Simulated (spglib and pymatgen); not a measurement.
A powder of Ni3Sn is hexagonal.

Simulated powder pattern, Cu Kα, λ = 1.54184 Å (kinematic, ideal powder, no thermal factors, no anomalous dispersion; the 18 strongest lines at most, above 1 %, up to 2θ = 90°):

| 2θ (°) | I/Imax (%) |
|---|---|
| 19.54 | 1.6 |
| 28.91 | 13 |
| 34.18 | 4.6 |
| 39.68 | 25 |
| 42.97 | 26 |
| 45.36 | 100 |
| 53.35 | 1.9 |
| 56.02 | 2.3 |
| 58.00 | 1.8 |
| 59.91 | 14 |
| 70.20 | 1.1 |
| 70.81 | 1.6 |
| 72.00 | 15 |
| 79.38 | 1.8 |
| 80.45 | 17 |
| 85.49 | 2.3 |
| 87.67 | 18 |
| 89.33 | 13 |

Assign Miller indices and find the cell.

Centring P, a = b = 5.2463 Å, c = 4.2096 Å, α = β = 90.00°, γ = 120.00°. Lines: 19.54° (1 0 -1 0), 28.91° (1 0 -1 1), 34.18° (1 1 -2 0), 39.68° (2 0 -2 0), 42.97° (0002), 45.36° (2 0 -2 1), 53.35° (2 1 -3 0), 56.02° (1 1 -2 2), 58.00° (2 1 -3 1), 59.91° (2 0 -2 2), 70.20° (1 0 -1 3), 70.81° (2 1 -3 2), 72.00° (2 2 -4 0), 79.38° (3 1 -4 1), 80.45° (2 0 -2 3), 85.49° (4 0 -4 0), 87.67° (2 2 -4 2), 89.33° (4 0 -4 1). The structure behind the pattern has space group P6₃/mmc (No. 194); the lines alone need not fix it.

Structure: Materials Project mp-20112, relaxed with DFT. Worked out with spglib and pymatgen to 0.01 Å.
